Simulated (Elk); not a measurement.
## IrRu: levels along high-symmetry lines

```yaml
crystal:
  lattice:
    - [2.72491, 0.00000, 0.00000]
    - [-1.36246, 2.35984, 0.00000]
    - [0.00000, 0.00000, 4.33070]
  atoms:
    - { symbol: Ru, position: [0.66667, 0.33333, 0.00000] }
    - { symbol: Ir, position: [0.00000, 0.00000, 0.50000] }
```

Atom numbers follow the list: Ru1, Ir2.

The cell is the one relaxed in the Materials Project (mp-974421), not relaxed further here; entries there can be hypothetical.

Spin polarisation is left out, and whether a magnetic state lies lower isn't shown here.

No spin–orbit coupling, which matters for the heavy atoms here.

Level of theory: DFT, PBE, all-electron APW+lo, Dirac cores, scalar-relativistic bands in Elk 11.2.3 with local patches.

Numerical set-up: a Γ-centred 12×12×7 k mesh, Fermi–Dirac smearing of 0.0544 eV, R·Kmax = 8 on the mean sphere radius, lmax = 10, no spin polarisation; no run of a second program bears this one out, and levels, gaps and moments can depend on Elk's basis and start.

Points in fractions of the reciprocal vectors of this cell: Γ (0, 0, 0), M (0.5, 0, 0), K (0.333, 0.333, 0), A (0, 0, 0.5), L (0.5, 0, 0.5), H (0.333, 0.333, 0.5). The path joins them by straight lines in the order Γ–M–K–Γ–A–L–H–A–L; legs that retrace an earlier one aren't tabulated. Energies are in eV from the Fermi level.

Task: Is there a gap?

Result: none: with an odd electron count and no spin polarisation the bands can't all be full, a metal in this set-up (spin order or a larger cell could open a gap).

Task: List the levels between -20 and 10 eV at the symmetry points.

Result: 
Γ: -10.06, -7.09, -3.60 (×2), -3.15, -2.36 (×2), -2.09 (×2), 0.17, 0.64 (×2), 8.75
M: -7.35, -6.35, -6.19, -3.76, -2.83, -2.77, -2.27, 0.83, 1.40, 1.43, 3.32, 5.00, 9.46
K: -6.37, -5.40, -5.12, -4.67, -4.02, -3.26, -1.71, 0.43, 0.44, 0.87, 4.66, 6.35, 6.58
A: -8.75, -6.46, -4.02, -3.88 (×2), -3.33, -3.16 (×2), -0.17 (×2), 0.09 (×2)
L: -7.42, -6.88, -5.57, -4.92, -2.06, -1.42, -0.60, -0.13, 0.99, 1.37, 2.28, 2.86, 7.84
H: -5.68, -5.61, -4.97, -4.96, -4.05, -3.02, -1.95, -1.66, 0.51, 0.79, 7.59, 7.65, 7.91, 9.95

Timing: the Elk run behind this (2 atoms in its input) took 3.4 min on one thread (processor not recorded). Launch command: `OMP_NUM_THREADS=1 elk`.
